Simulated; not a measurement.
## InAs2 and its competing phases

Computed with an electronic-structure code, DFT PBE, scalar-relativistic, plane waves, PAW. All cells share a 420 eV cutoff and Γ-centred k meshes spaced at most about 0.3 Å⁻¹ (about 0.25 or finer for metals, 2π included). No spin polarisation.

Energies over the elements count from the elements' standard structures at the same level, with no fitted energy shifts.

All energies are static (0 K, no zero-point motion). The reference form of As is held partly by dispersion forces, which this level lacks.

The competitors are the elements and 2 reference phases of this chemical system (from databases or known types: In3As, InAs), relaxed at the same level; other known phases may be missing.

The candidate was reached from: LiMg2 type (R32).

```
In As
1.0
     3.36969    1.94549    3.56119
    -3.36969    1.94549    3.56119
     0.00000   -3.89098    3.56119
In As
2 4
Direct
  0.84170 0.84170 0.84170
  0.15830 0.15830 0.15830
  0.35690 0.00000 0.64310
  0.00000 0.64310 0.35690
  0.50000 0.50000 0.50000
  0.64310 0.35690 0.00000
```

**Question.** Into what would it decompose?

**Answer.** Its formation energy is 0.153 eV/atom. The lowest competing mixture at this composition is this:

```tsv
phase	space group	source	share of atoms	ΔE_f (eV/atom)
As	-	element	0.3333	-0.0005
InAs	F-43m (No. 216)	Materials Project	0.6667	-0.244
```

The lowest database cell of As (-0.0005) lies slightly below the reference, hence the non-zero entry.

The mixture lies at -0.163 eV/atom, and the candidate lies 0.32 eV/atom above it. The candidate matches no cell in the subsets of the Crystallography Open Database and the Materials Project at hand. The margin is far too high for a likely synthesis.
